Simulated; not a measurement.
Ag:
```
CELL_PARAMETERS angstrom
      2.78915     0.00000     0.00000
     -1.39457     2.41547     0.00000
      0.00000     0.00000    26.00000
ATOMIC_POSITIONS crystal
  Ag 0.00000 0.00000 0.50000
```
The layer is periodic in x and y and isolated along z.

Relaxed with PBE.

**Question.** All from the unnamed program at the PBE level (PAW), unless another level is named. Give the electronic character.

**Answer.** metallic.

**Question.** Predict the gap with spin–orbit coupling.

**Answer.** none.

**Question.** Predict the work function.

**Answer.** roughly 4.6 eV (4.54 eV on a 24×24 k-mesh, 4.62 eV on a 42×42 one; the Fermi level is not fully converged with the mesh).

Space group P6/mmm (flat triangular-type). The layer was typed in or built on a layer type; whether it exists free-standing was not checked. It is flat by the symmetry kept. The PBE relaxation kept the symmetry of its start; its stability against distortions is not shown here. No spin polarisation was allowed. Spin–orbit coupling is left out wherever it is not named.

Potentials: the later of the program's two PAW sets.
